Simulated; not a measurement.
TlBr (CsCl type, Pm-3m) at seven volumes, plane-wave PAW r²SCAN, scaled uniformly. One row is withheld.

```csv
V (Å³/atom),P (GPa)
29.040,2.95
29.998,1.78
30.955,0.81
31.912,0.00
32.870,-0.67
33.827,-1.23
34.785,?
```

Question: Fit the shown pressures and predict the withheld one.

Answer: P = (3/2)B₀(x^(7/2) − x^(5/2))[1 + (3/4)(B′ − 4)(x − 1)] with x = (V₀/V)^(2/3). Least squares on the six rows gives V₀ = 31.914 Å³/atom, B₀ = 24.5 GPa, B′ = 5.14. At V = 34.785, x = 0.9442 and P = -1.69 GPa. The run itself gave -1.70 GPa.

The cell was relaxed with r²SCAN under the symmetry of its start. Scalar-relativistic: spin–orbit coupling is off unless named, which matters more the heavier the elements.

Potentials: the later of the program's two PAW sets.
